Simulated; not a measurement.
EuGe$_{3}$Pd:
```yaml
crystal:
  lattice:
    - [-2.23071, 2.23071, 5.04676]
    - [2.23071, -2.23071, 5.04676]
    - [2.23071, 2.23071, -5.04676]
  atoms:
    - { symbol: Eu, position: [0.00065, 0.00065, 0.00000] }
    - { symbol: Ge, position: [0.25873, 0.75873, 0.50000] }
    - { symbol: Ge, position: [0.75873, 0.25873, 0.50000] }
    - { symbol: Ge, position: [0.40572, 0.40572, 0.00000] }
    - { symbol: Pd, position: [0.64917, 0.64917, 0.00000] }
```

Relaxed with r²SCAN. Special points in fractions of this cell's reciprocal vectors: Γ (0.000, 0.000, 0.000); X (0.000, 0.000, 0.500); P (0.250, 0.250, 0.250); N (0.000, 0.500, 0.000); M (0.500, 0.500, -0.500); S (0.299, 0.701, -0.299); S0 (-0.299, 0.299, 0.299); R (-0.098, 0.098, 0.500); G (0.500, 0.500, -0.098).

**Question.** List the band energies nearest the Fermi level at these points for r²SCAN (plane waves, PAW).

**Answer.** In eV from the Fermi level; about four levels below and three above (degenerate sets whole), none deeper than 8.9 eV; points with the same levels are listed once.

```tsv
k	below	above
Γ ↑	-0.43 -0.43 -0.42 -0.37 -0.36	0.53 0.67 0.67
X ↑	-0.41 -0.40 -0.39 -0.39	2.37 2.96 3.91
P ↑	-0.40 -0.40 -0.40 -0.38	1.55 3.27 3.27
N ↑	-0.42 -0.40 -0.39 -0.35	0.13 0.25 1.31
M ↑	-0.43 -0.43 -0.43 -0.41 -0.35 -0.35	1.54 1.55 1.55
S ↑	-0.40 -0.40 -0.38 -0.34 -0.04	0.52 1.14 2.62
R ↑	-0.40 -0.39 -0.38 -0.38	2.19 2.70 3.32
Γ ↓	-3.34 -3.33 -2.23 -2.23	0.41 0.41 0.79
X ↓	-3.50 -2.73 -2.44 -2.37	2.57 3.06 4.37
P ↓	-3.72 -3.72 -3.72 -2.54 -2.54 -2.27	1.80 3.48 3.48
N ↓	-2.26 -1.29 -0.34 -0.01	1.39 1.95 2.40
M ↓	-3.06 -3.06 -2.84 -0.41	1.69 1.98 1.98
S ↓	-2.58 -1.96 -1.57 -0.41	0.47 1.28 2.91
R ↓	-3.37 -2.92 -2.15 -1.77	2.44 2.81 3.63
```

Space group I4mm. The workflow started from a Materials Project entry (that database holds measured and hypothetical structures alike); the Crystallography Open Database copy checked does not list it. Whether it is the stable phase at ambient conditions was not checked. The cell was relaxed with r²SCAN under the symmetry of its start; its stability against distortions is not shown here. The run started spin-polarised and ended ferromagnetic, the only order run, not a proven ground state. Caveat: open 4f shells can settle in a state that is not the lowest. Other orbital occupations within this spin state were not tried. No Hubbard U is applied. Scalar-relativistic: spin–orbit coupling is off unless named, which matters more the heavier the elements.

Potentials: the later of the program's two PAW sets.
